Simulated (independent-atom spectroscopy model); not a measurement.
Simulated: angle-resolved photoelectron peak ratio of a uniform film on a substrate, with effective attenuation lengths from TPP-2M inelastic mean free paths (nominal band gaps) corrected for elastic scattering by the single-scattering albedo, Dirac-Hartree-Slater cross sections, magic-angle geometry in the dipole approximation. Angles are from the surface normal. Film ZrO₂ (5.08 g/cm³) on Al₂O₃ (3.95 g/cm³), photon energy 1253.6 eV, peaks Zr 3p3/2 (film) and Al 2s (substrate).

Attenuation lengths: 1.60 nm for the film peak in the film, 1.90 nm for the substrate peak in the film and 2.39 nm in the substrate.

Question: The model is R = R∞·[1 − exp(−d/(L_f cos θ))]/exp(−d/(L_s cos θ)), with L_f and L_s the lengths of the film and substrate peaks in the film, and R∞ = 2.301 the ratio of the two bulk signals. How thick is the film?

```
emission angle (°)  film/substrate ratio
                 0                 0.985
                10                  1.00
                20                  1.06
                30                  1.16
                40                  1.34
                45                  1.48
                50                  1.66
                55                  1.91
```

Answer: d = 0.60 nm. At normal emission 1 − exp(−d/L_f) = 0.313 and exp(−d/L_s) = 0.730, which gives R ≈ 0.985.
